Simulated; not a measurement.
## Is this BaHfH₆ stable against decomposition?

These are results of DFT PBE, scalar-relativistic, plane waves, PAW, not measurements. All cells share a 420 eV cutoff and Γ-centred k meshes spaced at most about 0.3 Å⁻¹ (about 0.25 or finer for metals, 2π included). No spin polarisation.

The zero of energy is the elements' standard structures at the same level (H₂ as a molecule); no fitted shifts are applied.

All energies are static (0 K, no zero-point motion). The k mesh leaves some 4 meV/atom of noise in the energy of each metallic cell. These runs have no spin–orbit coupling, which can matter for Hf. With hydrogen, zero-point motion can shift formation energies by some tens of meV/atom.

The competitors are the elements and 3 reference phases of this chemical system (from databases or known types: BaH2, HfH2, HfH3), relaxed at the same level; other known phases may be missing.

The candidate was reached from: a relaxed cell, shaken at random and relaxed again.

```
CELL_PARAMETERS angstrom
3.38731 0.00000 0.00000
0.00000 3.61581 3.96333
0.00000 -3.61581 3.96333
ATOMIC_POSITIONS crystal
Ba 0.50000 0.55365 0.55365
Hf 0.00000 0.99743 0.99743
H 0.50000 0.76757 0.05696
H 0.50000 0.05696 0.76757
H 0.50000 0.15710 0.15710
H 0.00000 0.86498 0.33981
H 0.00000 0.33981 0.86498
H 0.00000 0.76254 0.76254
```

Question: Into what would it decompose?

Answer: Its formation energy is -0.352 eV/atom. The lowest competing mixture at this composition is this:

```
 phase       space group             source  share of atoms  ΔE_f (eV/atom)
H₂ gas                 -            element          0.2500           0.000
  BaH2     Pnma (No. 62)  Materials Project          0.3750          -0.511
  HfH2  I4/mmm (No. 139)                COD          0.3750          -0.473
```

The mixture lies at -0.369 eV/atom, and the candidate lies 17 meV/atom above it (16 meV/atom from unrounded values). The candidate matches no cell in the subsets of the Crystallography Open Database and the Materials Project at hand. At finite temperature the entropy of the gas favours decomposition further.
